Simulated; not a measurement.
**A plane-wave run on ZrMn2**

The input, for the program (plane waves, PAW):

```yaml
crystal:
  lattice:
    - [0.0, 3.393173, 3.393173]
    - [3.393173, 0.0, 3.393173]
    - [3.393173, 3.393173, 0.0]
  atoms:
    - { symbol: Mn, position: [0.625, 0.625, 0.625] }
    - { symbol: Mn, position: [0.125, 0.625, 0.625] }
    - { symbol: Mn, position: [0.625, 0.625, 0.125] }
    - { symbol: Mn, position: [0.625, 0.125, 0.625] }
    - { symbol: Zr, position: [0.0, 0.0, 0.0] }
    - { symbol: Zr, position: [0.25, 0.25, 0.25] }
  symmetry: { tolerance: 0.0003 }
kpoints:
  mp_grid: { grid: [9, 9, 9], shift: [0, 0, 0] }
  band_path:
    path:
      - [0.0, 0.0, 0.0]
      - [0.5, 0.0, 0.5]
      - [0.625, 0.25, 0.625]
      - [0.375, 0.375, 0.75]
      - [0.0, 0.0, 0.0]
      - [0.5, 0.5, 0.5]
      - [0.5, 0.25, 0.75]
      - [0.5, 0.0, 0.5]
    npoints: 8
magnetization:
  spin_polarized: false
scf:
  occupations: { method: methfessel_paxton, width: 0.0792 }
  lower_state_search: "off"
  max_iter: 200
hamiltonian:
  pseudopotentials: { kind: paw }
  xc: r2scan
basis:
  ecutwfc: 500
  fft_grid_basis: typed
output:
  forces: true
  stress: true
  eigenvalues: true
  bader: true
  populations: true
  elf: true
  write_potential: true
  volumetric_format: npy
  dos:
    e_range: [-12, 8]
    de: 0.05
    projected: { site_lists: { Mn: [Mn], Zr: [Zr] } }
checkpoint:
  read: saved_state
```

The saved state is an earlier solution for the same cell, perhaps on another mesh. 

Excerpt of what it printed:

```
Pseudopotentials: kind: paw
Pseudopotential: Mn, paw, valence charge 15, recommended cutoff 500 eV (meta_gga), Mn.paw
Pseudopotential: Zr, paw, valence charge 12, recommended cutoff 500 eV (meta_gga), Zr.paw
Functional definition: r2SCAN
  exchange = r2scan_x(k0 = k0, k1 = k1, a1 = a1)
  correlation = r2scan_c
Crystal: 6 atoms, lattice volume = 78.135 Å³
Basis set: ecut = 500 eV, 1989 PW (Γ), exchange–correlation on 144×144×144 points (64 copies of the dense FFT grid, shifted against one another)
Bands: 51, of which v1, the nominal top of the filled ones, is band 42 counted from 1 (41 counted from 0)
Symmetry: 48 space group operations
Space group: Fd-3m (ITA 227), of the structure as read, at distance tolerance 1.3e-3 Å
k-points: 35 of 729
Initial density: read from a saved state, or passed on in memory by an earlier SCF of this step, an earlier step, the calling program or the single point that the run made first
Functional: x = r2scan, c = r2scan; τ floored in thin density (d = 2e-4 eV/Å³)
Free energy (F): -24004.8355 eV
Harris-Foulkes:  -24004.8355 eV  (|F-HF|=2.75e-9)
Internal energy: -24004.8343 eV  (E = F + TS)
E sigma→0 (E₀):  -24004.8352 eV
Entropy (-TS):   -0.0012 eV (-0.207 meV/atom)
Fermi energy:    19.6515 eV
--- Per-component energies (eV) ---
  E_band       = -811.4208
  E_kinetic    = 1917.4294
  E_local      = -8291.2606  (includes V_loc(G=0)·N_el)
  E_nonlocal   = 1106.3901
  E_hartree    = 3434.2052
  E_xc         = -765.8133
  E_vxc        = -1092.6969  (∫ρ·V_xc dr)
  E_paw        = -11164.1034  (= ΣΔE_a)
  E_vpaw       = -1390.8355  (= ΣTr[D̂ρ^β])
  E_aug_tail   =  0.0000  (compensation charges beyond the density's cutoff)
  E_vtau       = 71.1431  (kinetic-family band-sum trace: ∫τ·v_τ [+ j·A + Jᵃ·Aᵃ] dr)
  E_ewald      = -10240.2200
  E_core_change = -1.4617  (= ΣΔE_core)
  E_smearing   = -0.0012  (= −TS)
--- Stress (GPa, compression-positive) ---
       17.9082       0.0000       0.0000
        0.0000      17.9082       0.0000
        0.0000       0.0000      17.9082
  P = ⅓ Tr σ = 17.9082 GPa (179.082 kbar)
--- Löwdin populations: 6 sites ---
  site symbol       q [e]
     0     Mn     14.8135
     1     Mn     14.8135
     2     Mn     14.8135
     3     Mn     14.8135
     4     Zr     11.9845
     5     Zr     11.9845
  spilling = 0.0093 (of n_electrons = 84.0000)
--- Bader charges: 6 sites ---
  site symbol  charge [e]  shift [e]
     0     Mn     -0.6635     0.0000
     1     Mn     -0.6634     0.0000
     2     Mn     -0.6635     0.0000
     3     Mn     -0.6634     0.0000
     4     Zr      1.3269     0.0000
     5     Zr      1.3269     0.0000
```

Origin: a known structure type with other elements, at an estimated volume, so it need not be a known compound. Caveats: no spin polarisation, so a magnetic state may lie lower; atoms or cell far from equilibrium.

The run behind this (6 atoms in its input) took 59 s (wall time) on one thread (processor not recorded). The program was a development build.
